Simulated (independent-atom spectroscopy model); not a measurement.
Simulated: specular X-ray reflectivity by Parratt recursion with Névot-Croce roughness and Henke factors; no beam divergence or background; θ is the grazing angle of incidence, not 2θ. Photon energy 8047.8 eV (λ = 1.5406 Å).

Question: A film of La₂O₃ lies on Si (density 2.33 g/cm³, roughness 0.11 nm). What thickness, density and surface roughness give this curve?

| θ (°) | log₁₀ R |
| --- | --- |
| 0.1 | -0.04 |
| 0.15 | -0.07 |
| 0.2 | -0.10 |
| 0.25 | -0.17 |
| 0.3 | -0.29 |
| 0.35 | -0.58 |
| 0.4 | -1.23 |
| 0.45 | -1.88 |
| 0.5 | -1.63 |
| 0.55 | -1.70 |
| 0.6 | -2.07 |
| 0.65 | -2.81 |
| 0.7 | -2.84 |
| 0.75 | -2.49 |
| 0.8 | -2.48 |
| 0.85 | -2.76 |
| 0.9 | -3.41 |
| 0.95 | -3.87 |
| 1 | -3.25 |
| 1.05 | -3.08 |
| 1.1 | -3.21 |
| 1.15 | -3.64 |
| 1.2 | -4.79 |
| 1.25 | -4.15 |
| 1.3 | -3.68 |
| 1.35 | -3.62 |
| 1.4 | -3.84 |
| 1.45 | -4.48 |
| 1.5 | -6.01 |
| 1.55 | -4.40 |
| 1.6 | -4.09 |
| 1.65 | -4.12 |
| 1.7 | -4.43 |
| 1.75 | -5.26 |
| 1.8 | -5.40 |
| 1.85 | -4.67 |
| 1.9 | -4.49 |
| 1.95 | -4.58 |
| 2 | -4.94 |
| 2.05 | -5.62 |
| 2.1 | -5.34 |
| 2.15 | -4.94 |
| 2.2 | -4.85 |
| 2.25 | -4.99 |
| 2.3 | -5.34 |
| 2.35 | -5.66 |
| 2.4 | -5.42 |
| 2.45 | -5.20 |
| 2.5 | -5.18 |
| 2.55 | -5.34 |

Answer: The curve was made with thickness 15.2 nm, density 6 g/cm³ and roughness 0.57 nm. In a fit the fringe spacing fixes the thickness, the fringe contrast, and the critical angle where the film's is the higher one, the density, and the decay at high angle the roughness. Three successive clear minima on this grid, from 1.8° to 2.35°, give λ/(2Δsin θ) ≈ 16 nm without a refraction correction.
